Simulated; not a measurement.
Crystals of one structure type (rock salt), relaxed and computed with PBE in a plane-wave PAW code.

| crystal | a (Å) | ΔH_f (eV/atom) |
|---|---|---|
| SiC | 4.055 | 0.53 |
| ScC | 4.680 | -0.15 |
| TiC | 4.333 | -0.83 |
| ZrC | 4.708 | -0.86 |
| NbC | … | … |
| HfC | 4.651 | -0.92 |
| TaC | 4.475 | -0.60 |
| WC | 4.380 | 0.30 |

**Question.** What belongs in the gaps?

**Answer.** 
- NbC, a (Å): 4.485
- NbC, ΔH_f (eV/atom): -0.54

Not the usual ambient phase: SiC, rock salt; WC, rock salt. Standing as an ambient phase not checked: ScC, rock salt. All cells were relaxed under the symmetry of their starts (and spin orders); stability against distortions was not tested throughout. Rows with no word on spin ran without spin polarisation. Spin–orbit coupling is left out wherever it is not named.

Potentials: the later of the program's two PAW sets.

Formation energies count from the lowest solids of the elements computed at the same level, not from gases.
